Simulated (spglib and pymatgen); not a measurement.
The cell below is in an arbitrary setting: basis, origin, orientation and order of atoms are not standard.

```
CELL_PARAMETERS angstrom
      3.94171     0.57060    -1.38851
     -1.05236     1.41149    -2.40740
     -1.87258     1.55049     1.72764
ATOMIC_POSITIONS crystal
  Al 0.99014 0.95988 0.38468
  Ru 0.49014 0.45988 0.38468
```

**Question.** Find the space group, the conventional cell and the occupied Wyckoff positions.

**Answer.** Cubic, point group m-3m, Pearson symbol cP2, CsCl type structure; the primitive cell holds 2 atoms. Sites, in one of the equivalent choices of origin:

Space group Pm-3m (No. 221); a = b = c = 2.982 Å, α = β = γ = 90.00°

```tsv
atom	site	symmetry	x	y	z
Al	1a	m-3m	0.0000	0.0000	0.0000
Ru	1b	m-3m	0.5000	0.5000	0.5000
```

The structure is the DFT-relaxed one (GGA, GGA+U or r2SCAN) of Materials Project entry mp-542569. Analysis: spglib and pymatgen, 0.01 Å.
